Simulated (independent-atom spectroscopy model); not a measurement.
# Microprobe k-ratios of H₄BrN

Material: H₄BrN, density 2.318 g/cm³ (from a cell in the Crystallography Open Database). k-ratios are calculated against notional pure-element standards by Monte Carlo with 8000 tracks; absorption is included, secondary fluorescence is not, and H to Be give no line. Absorption of lines under 1 keV comes from tables that are poor there, so their k-ratios are uncertain by tens of per cent; lines near an edge of the matrix are ill-defined too.

Beam 25 keV at normal incidence, take-off angle 40°.

```tsv
line	mass share (%)	k-ratio	k / mass fraction	escaping fraction	mean depth (nm)
Br Lα	81.6	0.769	0.94	0.58	1600
N Kα	14.3	0.0205	0.14	0.04	1700
```

Run: 0.99 s of CPU time on 1 thread of Intel(R) Xeon(R) Processor @ 2.60GHz (shared host), peak memory 0.87 GiB. The time includes the standards where they had not yet been cached.
